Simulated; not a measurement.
W₂N₃:
```yaml
crystal:
  lattice:
    - [2.88957, 0.00000, 0.00000]
    - [-1.44478, 2.50244, 0.00000]
    - [0.00000, 0.00000, 37.00000]
  atoms:
    - { symbol: N, position: [0.33333, 0.66667, 0.43062] }
    - { symbol: W, position: [0.00000, 0.00000, 0.46053] }
    - { symbol: N, position: [0.33333, 0.66667, 0.50000] }
    - { symbol: W, position: [0.00000, 0.00000, 0.53947] }
    - { symbol: N, position: [0.33333, 0.66667, 0.56938] }
```
Free-standing layer in the xy plane with vacuum along z and no interaction between images.

Relaxed with r²SCAN+D4. Special points in fractions of this cell's reciprocal vectors: Γ (0.000, 0.000, 0.000); M (0.500, 0.000, 0.000); K (0.333, 0.333, 0.000).

**Question.** List the band energies nearest the Fermi level at these points for r²SCAN+D4 with spin–orbit coupling in a plane-wave PAW code.

**Answer.** In eV from the Fermi level; about four levels below and three above (degenerate sets whole), none deeper than 8.9 eV; points with the same levels are listed once.

```csv
k,below,above
Γ,-3.64 -3.64 -2.54 -2.54,0.53 0.53 0.64 0.64
M,-2.62 -2.62 -0.27 -0.27,0.42 0.42 2.88 2.88
K,-1.99 -1.99 -1.99 -1.83 -0.93 -0.48,1.15 1.15 2.19
```

Space group P-6m2 (prismatic M2X3-type). The layer was typed in or built on a layer type; whether it exists free-standing was not checked. The r²SCAN+D4 relaxation kept the symmetry of its start; its stability against distortions is not shown here. The workflow began spin-polarised and lost its moments.

Potentials: the later of the program's two PAW sets.
